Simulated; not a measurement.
Ti₂CuSb₃:
```xyz
6
Lattice="3.7875 0.0000 0.0000 0.0000 3.7875 0.0000 0.0000 0.0000 8.2598" Properties=species:S:1:pos:R:3 pbc="T T T"
Sb     0.0000     1.8938     3.0886
Sb     1.8938     0.0000     5.1712
Ti     0.0000     1.8938     6.0810
Ti     1.8938     0.0000     2.1788
Sb     1.8938     1.8938     0.0000
Cu     0.0000     0.0000     0.0000
```

Relaxed with r²SCAN. Special points in fractions of this cell's reciprocal vectors: Γ (0.000, 0.000, 0.000); X (0.000, 0.500, 0.000); M (0.500, 0.500, 0.000); Z (0.000, 0.000, 0.500); R (0.000, 0.500, 0.500); A (0.500, 0.500, 0.500).

Task: List the band energies nearest the Fermi level at these points for the unnamed program at the r²SCAN level (PAW).

Result: In eV from the Fermi level; about four levels below and three above (degenerate sets whole), none deeper than 8.9 eV; points with the same levels are listed once.

```
k                    below                above
-  -----------------------  -------------------
Γ  -1.23 -1.23 -1.00 -0.67  0.62 0.62 0.95 0.95
X  -1.28 -1.15 -0.91 -0.85       0.37 0.49 0.84
M  -2.11 -1.86 -1.86 -1.40       0.03 1.88 1.88
Z  -1.28 -1.28 -0.87 -0.44       0.43 0.89 0.89
R  -1.92 -1.37 -1.34 -0.20       0.22 0.50 0.98
A  -1.58 -1.35 -1.35 -0.06  1.70 1.70 1.88 1.88
```

Space group P-4m2. The workflow started from an entry of the Crystallography Open Database (COD). The measured cell filed there (a = 3.92 Å, c = 8.64 Å) is much larger than the relaxed one, more than r²SCAN usually misses by, so the real sample may differ from this ordered model in composition or structure. Its standing as an ambient phase is unchecked. The r²SCAN relaxation kept the symmetry of its start; its stability against distortions is not shown here. No spin polarisation was allowed. Spin–orbit coupling is left out wherever it is not named.

Potentials: the later of the program's two PAW sets.
